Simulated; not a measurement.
Relaxed candidate structures of CoP:

**A**
```xyz
2
Lattice="2.7673 0.0000 0.0000 0.0000 2.7673 0.0000 0.0000 0.0000 2.7673" Properties=species:S:1:pos:R:3 pbc="T T T"
P      0.0000     0.0000     0.0000
Co     1.3836     1.3836     1.3836
```

**B**
```
CoP
1.0
    4.44745     0.00000     0.00000
    0.00000     4.44745     0.00000
    0.00000     0.00000     4.44745
Co P
4 4
Direct
  0.18631   0.18631   0.18631
  0.68631   0.31369   0.81369
  0.81369   0.68631   0.31369
  0.31369   0.81369   0.68631
  0.81900   0.81900   0.81900
  0.31900   0.68100   0.18100
  0.18100   0.31900   0.68100
  0.68100   0.18100   0.31900
```

**C**
```xyz
8
Lattice="4.9996 0.0000 0.0000 0.0000 3.2351 0.0000 0.0000 0.0000 5.4685" Properties=species:S:1:pos:R:3 pbc="T T T"
Co     2.5084     0.8088     3.8036
Co     2.4913     2.4263     1.6649
Co     4.9911     2.4263     1.0694
Co     0.0086     0.8088     4.3991
P      3.4502     0.8088     0.4528
P      1.5494     2.4263     5.0157
P      4.0492     2.4263     3.1871
P      0.9504     0.8088     2.2815
```

**D**
```xyz
6
Lattice="-2.3733 2.5075 2.9310 2.3733 -2.5075 2.9310 2.3733 2.5075 -2.9310" Properties=species:S:1:pos:R:3 pbc="T T T"
Co     0.0000     2.5075     1.6072
P      0.0000     0.0000     3.2665
Co     2.3733    -1.2615     2.0871
Co     2.3733     1.2615     2.0871
P      1.2099     0.0000     0.6053
P      3.5366     0.0000     0.6053
```

**E**
```xyz
6
Lattice="2.4701 1.4261 3.3403 -2.4701 1.4261 3.3403 0.0000 -2.8522 3.3403" Properties=species:S:1:pos:R:3 pbc="T T T"
P      0.0000     0.0000     1.5036
P      0.0000     0.0000     8.5173
Co    -1.2350    -0.7130     3.3403
Co     0.0000     1.4261     3.3403
P      0.0000     0.0000     5.0105
Co     1.2350    -0.7130     3.3403
```

**F**
```xyz
2
Lattice="0.0000 2.2812 2.2812 2.2812 0.0000 2.2812 2.2812 2.2812 0.0000" Properties=species:S:1:pos:R:3 pbc="T T T"
P      0.0000     0.0000     0.0000
Co     2.2812     2.2812     2.2812
```

Rank these by energy per atom (lowest first), as PBEsol (plane waves to 420 eV, PAW, scalar-relativistic) gives it.

C (reference, the lowest of the structures calculated here), B (+0.31 eV/atom), A (+0.52 eV/atom), F (+0.59 eV/atom), D (+0.70 eV/atom), E (+0.75 eV/atom)

Each run could gain symmetry but not lose that of its start, so entries can be saddle points. From databases, or of a type measured for this composition: Pnma, oP8; the others are generated cells (placed on structure types, drawn at random, substituted or restacked) that were not matched to a known phase here. Static energies at zero pressure. The runs use different k-meshes, so differences are rounded accordingly. No spin polarisation in the result. A magnetic state may lie lower.
